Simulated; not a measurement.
AlN (P6_3mc), relaxed and computed with several functionals (plane waves, PAW).

```json
[
 {"functional": "LDA", "a (Å)": "3.078", "c (Å)": "9.968", "V (Å³/atom)": "10.23", "gap (eV)": "3.97", "B₀ by P(V) fit (GPa)": "210"},
 {"functional": "PBE", "a (Å)": "3.121", "c (Å)": "10.112", "V (Å³/atom)": "10.66", "gap (eV)": "4.00", "B₀ by P(V) fit (GPa)": "193"},
 {"functional": "r²SCAN", "a (Å)": "?", "c (Å)": "?", "V (Å³/atom)": "?", "gap (eV)": "?", "B₀ by P(V) fit (GPa)": "?"},
 {"functional": "HSE06", "a (Å)": "3.095", "c (Å)": "10.020", "V (Å³/atom)": "10.39", "gap (eV)": "5.31", "B₀ by P(V) fit (GPa)": "212"}
]
```

Task: What belongs in the gaps?

Result: 
- r²SCAN, a (Å): 3.097
- r²SCAN, c (Å): 10.034
- r²SCAN, V (Å³/atom): 10.42
- r²SCAN, gap (eV): 4.67
- r²SCAN, B₀ by P(V) fit (GPa): 210

Not the usual ambient phase: AlN, P6_3mc (Al on 2a, Al on 2b, N on 2a, N on 2b). All cells were relaxed under the symmetry of their starts (and spin orders); stability against distortions was not tested throughout.

Potentials: the later of the program's two PAW sets.

The program is a plane-wave DFT code.
